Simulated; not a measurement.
A relaxation computed with an electronic-structure code, from input to last step.

```yaml
crystal:
  lattice:
    - [3.3812857492, 0.0, 0.0]
    - [-1.6906428746, 2.9282793563, 0.0]
    - [0.0, 0.0, 3.6508899285]
  atoms:
    - { symbol: Cr, position: [0.0, 0.0, 0.0], spin: 1.71 }
    - { symbol: Ir, position: [0.3333333333, 0.6666666667, 0.5] }
    - { symbol: Ir, position: [0.6666666667, 0.3333333333, 0.5] }
basis:
  ecutwfc: 420
kpoints:
  mp_grid: { grid: [6, 6, 6] }
hamiltonian:
  xc: pbe
scf:
  occupations: { method: gaussian, width: 0.1 }
  lower_state_search: "off"
output:
  forces: true
  stress: true
  eigenvalues: true
  populations: true
magnetization:
  spin_polarized: true
relax:
  adjacent_minimum: "off"
  f_tol: 0.04
  max_steps: 70
  cell: { stress_tol: 0.4 }
```

```bash
dft run input.yaml --threads 1 --pin off --max-ram 2560MiB --backend cpu --events-out ev --progress --plain --runs-dir out
```

Theory: DFT PBE, scalar-relativistic, plane waves, PAW.

Of 17 frames 10 are shown, positions in Å and forces in eV/Å; the SCF threshold varies from step to step. Steps run on the plane waves of an earlier cell, with a Pulay correction in the pressure. The basis is chosen afresh for the last frame, the zero of the energies, and at times for earlier ones too; energy and pressure step there, also at an unchanged geometry. Here that happened at step 13 (-170 meV/atom, 16.3 GPa); the frames before carry an error of that size. The mark taken_back stands on steps that the optimiser undid.

```xyz
3
Lattice="3.3813 0.0000 0.0000 -1.6906 2.9283 0.0000 0.0000 0.0000 3.6509" Properties=species:S:1:pos:R:3:forces:R:3 pbc="T T T" step=1 free_energy_over_end_meV_per_atom=5269.03 pressure_GPa=257.04
Cr    0.0000    0.0000    0.0000    0.0000    0.0000    0.0000
Ir    0.0000    1.9522    1.8254    0.0000    0.0000    0.0000
Ir    1.6906    0.9761    1.8254    0.0000    0.0000    0.0000
3
Lattice="3.7132 0.0000 0.0000 -1.8566 3.2157 0.0000 0.0000 0.0000 3.6434" Properties=species:S:1:pos:R:3:forces:R:3 pbc="T T T" step=3 free_energy_over_end_meV_per_atom=1726.22 pressure_GPa=82.18
Cr    0.0000    0.0000    0.0000    0.0000    0.0000    0.0000
Ir    0.0000    2.1438    1.8217    0.0000    0.0000    0.0000
Ir    1.8566    1.0719    1.8217    0.0000    0.0000    0.0000
3
Lattice="4.0214 0.0000 0.0000 -2.0107 3.4827 0.0000 0.0000 0.0000 3.4310" Properties=species:S:1:pos:R:3:forces:R:3 pbc="T T T" step=5 free_energy_over_end_meV_per_atom=673.18 pressure_GPa=8.17
Cr    0.0000    0.0000    0.0000    0.0000    0.0000    0.0000
Ir    0.0000    2.3218    1.7155    0.0000    0.0000    0.0000
Ir    2.0107    1.1609    1.7155    0.0000    0.0000    0.0000
3
Lattice="4.0884 0.0000 0.0000 -2.0442 3.5406 0.0000 0.0000 0.0000 3.2526" Properties=species:S:1:pos:R:3:forces:R:3 pbc="T T T" step=6 free_energy_over_end_meV_per_atom=542.00 pressure_GPa=-0.16
Cr    0.0000    0.0000    0.0000    0.0000    0.0000    0.0000
Ir    0.0000    2.3604    1.6263    0.0000    0.0000    0.0000
Ir    2.0442    1.1802    1.6263    0.0000    0.0000    0.0000
3
Lattice="4.1653 0.0000 0.0000 -2.0827 3.6073 0.0000 0.0000 0.0000 2.8961" Properties=species:S:1:pos:R:3:forces:R:3 pbc="T T T" step=8 free_energy_over_end_meV_per_atom=330.06 pressure_GPa=-8.57
Cr    0.0000    0.0000    0.0000    0.0000    0.0000    0.0000
Ir    0.0000    2.4048    1.4481    0.0000    0.0000    0.0000
Ir    2.0827    1.2024    1.4481    0.0000    0.0000    0.0000
3
Lattice="4.1780 0.0000 0.0000 -2.0890 3.6182 0.0000 0.0000 0.0000 2.6610" Properties=species:S:1:pos:R:3:forces:R:3 pbc="T T T" step=10 free_energy_over_end_meV_per_atom=223.16 pressure_GPa=3.23 taken_back
Cr    0.0000    0.0000    0.0000    0.0000    0.0000    0.0000
Ir    0.0000    2.4121    1.3305    0.0000    0.0000    0.0000
Ir    2.0890    1.2061    1.3305    0.0000    0.0000    0.0000
3
Lattice="4.1753 0.0000 0.0000 -2.0876 3.6159 0.0000 0.0000 0.0000 2.6958" Properties=species:S:1:pos:R:3:forces:R:3 pbc="T T T" step=12 free_energy_over_end_meV_per_atom=219.09 pressure_GPa=0.00
Cr    0.0000    0.0000    0.0000    0.0000    0.0000    0.0000
Ir    0.0000    2.4106    1.3479    0.0000    0.0000    0.0000
Ir    2.0876    1.2053    1.3479    0.0000    0.0000    0.0000
3
Lattice="4.1753 0.0000 0.0000 -2.0876 3.6159 0.0000 0.0000 0.0000 2.6958" Properties=species:S:1:pos:R:3:forces:R:3 pbc="T T T" step=13 free_energy_over_end_meV_per_atom=49.27 pressure_GPa=16.34
Cr    0.0000    0.0000    0.0000    0.0000    0.0000    0.0000
Ir    0.0000    2.4106    1.3479    0.0000    0.0000    0.0000
Ir    2.0876    1.2053    1.3479    0.0000    0.0000    0.0000
3
Lattice="4.2850 0.0000 0.0000 -2.1425 3.7110 0.0000 0.0000 0.0000 2.6784" Properties=species:S:1:pos:R:3:forces:R:3 pbc="T T T" step=15 free_energy_over_end_meV_per_atom=0.39 pressure_GPa=-0.51
Cr    0.0000    0.0000    0.0000    0.0000    0.0000    0.0000
Ir    0.0000    2.4740    1.3392    0.0000    0.0000    0.0000
Ir    2.1425    1.2370    1.3392    0.0000    0.0000    0.0000
3
Lattice="4.2825 0.0000 0.0000 -2.1413 3.7088 0.0000 0.0000 0.0000 2.6767" Properties=species:S:1:pos:R:3:forces:R:3 pbc="T T T" step=17 free_energy_over_end_meV_per_atom=0.00 pressure_GPa=-0.05
Cr    0.0000    0.0000    0.0000    0.0000    0.0000    0.0000
Ir    0.0000    2.4725    1.3384    0.0000    0.0000    0.0000
Ir    2.1413    1.2363    1.3384    0.0000    0.0000    0.0000
```

The start puts this composition into another compound's structure type, which needn't suit it. At the end the space group is P6/mmm (tolerance 0.05 Å).

Time: 110 s on 1 thread of Arm Neoverse V2 (shared host), peak memory 0.35 GiB.

The k mesh is coarse. Spin-orbit coupling is left out, which matters for the bands of heavy elements. Only parallel moments were tried here.